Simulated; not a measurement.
KMnF3 (cubic perovskite, space group No. 221), PBE in a plane-wave PAW code. The conduction-band minimum lies at Γ, with 1 equivalent valley. Second derivatives d²E/dk² of the lowest band at one valley (eV·Å²), along Cartesian directions:

```tsv
direction	d²E/dk²
[100]	14.67
[010]	14.67
[001]	14.67
[110]	14.67
[101]	14.67
[011]	14.67
```

**Question.** Find the principal effective masses, the density-of-states mass and the conductivity mass.

**Answer.** Off-diagonal terms follow from H_xy = H[110] − (H_xx + H_yy)/2, and m*/mₑ = 7.620 eV·Å² over each eigenvalue: 0.52, 0.52, 0.52. One valley's DOS mass (m₁m₂m₃)^(1/3) = 0.52, conductivity mass 3/(Σ 1/mᵢ) = 0.52 mₑ.

**Question.** What effective density of states Nc follows at 300 K for parabolic valleys?

**Answer.** Nc = 2.509e19 × 1 × (0.52)^(3/2) ≈ 9.4e18 cm⁻³.

Space group Pm-3m (cubic perovskite). The first step of the workflow began from a Materials Project structure, measured or hypothetical; the Crystallography Open Database files this formula in space group No. 221, but the cells were not matched. Whether it is the stable phase at ambient conditions was not checked. The PBE relaxation kept the symmetry of its start, as lowered by the spin order; whether a distortion lowers the energy is not shown. Spin order of the final state: antiferromagnetic, chosen from 4 collinear starts compared on coarse meshes (ties went to the first, and starts can fall back to one state), not a proven ground state. No Hubbard U is applied. Point labels and valley counts follow the cell and symmetry of the run, lower than the named group.

Potentials: the later of the program's two PAW sets.

Edges and masses are those of Kohn–Sham bands, whose gap is no quasiparticle gap.
